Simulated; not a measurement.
A starting guess for TiTe2:

```
CELL_PARAMETERS angstrom
      6.37708     0.00000     0.00000
      0.00000     6.37708     0.00000
      0.00000     0.00000     4.10687
ATOMIC_POSITIONS crystal
  Ti 0.00000 0.00000 0.00000
  Ti 0.50000 0.50000 0.50000
  Te 0.30496 0.30496 0.00000
  Te 0.80496 0.19504 0.50000
  Te 0.19504 0.80496 0.50000
  Te 0.69504 0.69504 0.00000
```

Task: What pressure and largest force component does DFT-PBEsol with PAW potentials find here?

Result: -0.1 GPa and 0.24 eV/Å.

Task: Cell and atoms are relaxed under the start's symmetry. What changes?

Result: The volume shrinks by 2.5 % and the energy changes by -59 meV/atom; space group P4_2/mnm. Structure at the end of this first relaxation, on a coarse k-mesh:
```
CELL_PARAMETERS angstrom
      6.67233     0.00000     0.00000
      0.00000     6.67233     0.00000
      0.00000     0.00000     3.65788
ATOMIC_POSITIONS crystal
  Ti 0.00000 0.00000 0.00000
  Ti 0.50000 0.50000 0.50000
  Te 0.29353 0.29353 0.00000
  Te 0.79353 0.20647 0.50000
  Te 0.20647 0.79353 0.50000
  Te 0.70647 0.70647 0.00000
```

A made-up cell: these elements were put on the sites of a structure type; neither database checked (COD, Materials Project) lists it. COD files the formula under space group No. 164. Its standing as an ambient phase is unchecked. Symmetry was held in the PBEsol relaxation; its stability against distortions is not shown here. No spin polarisation was allowed. Scalar-relativistic: spin–orbit coupling is off unless named, which matters more the heavier the elements.

Potentials: the earlier of the program's two PAW sets. The files were generated under PBE; for other functionals the program regenerates the frozen cores, and for LDA and PBEsol the local potential too.
